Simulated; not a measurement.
## A decomposition energy, worked out: Ga2GeO2

These are results of an electronic-structure code, DFT PBE, scalar-relativistic, plane waves, PAW, not measurements. All cells share a 420 eV cutoff and Γ-centred k meshes spaced at most about 0.3 Å⁻¹ (about 0.25 or finer for metals, 2π included). No spin polarisation.

Energies over the elements count from the elements' standard structures at the same level (O₂ as a molecule), with no fitted energy shifts.

Temperature and zero-point effects are left out.

A trial structure of Ga2GeO2 (reached from: EuB2C2 type (P4_2/mmc); relaxed: space group P4_2/mmc (No. 131), a = 5.626 Å, c = 4.529 Å) has a formation energy of -0.664 eV/atom. It holds Ge–Ge chains (shortest 2.26 Å). At its composition the lowest mixture among the elements and 8 reference phases computed alike (others may be missing) consists of these:

| phase | source | ΔE_f (eV/atom) |
| --- | --- | --- |
| Ga (solid) | element | -0.001 |
| Ge (solid) | element | -0.003 |
| Ga2O3 (C2/m) | Materials Project | -1.823 |

The lowest database cells of Ga (-0.001) and Ge (-0.003) lie slightly below the reference, hence the non-zero entries.

Problem. Write the balanced decomposition and find its energy per atom, per formula unit and per mole of formula units.

Solution. Balancing Ga, Ge and O gives 3 Ga2GeO2 → 2 Ga + 3 Ge + 2 Ga2O3. The left side holds 15 atoms, and the products take 2/15 (Ga), 3/15 (Ge) and 10/15 (Ga2O3) of them. The mixture therefore lies at 2/15 × (-0.001) + 3/15 × (-0.003) + 10/15 × (-1.823) = -1.216 eV/atom. The reaction energy is -1.216 − (-0.664) = -0.552 eV/atom. Times 5 atoms that is -2.760 eV per Ga2GeO2, and times 96.485 it is -266 kJ per mole of Ga2GeO2. Decomposition is downhill, so the trial structure is unstable against this mixture.
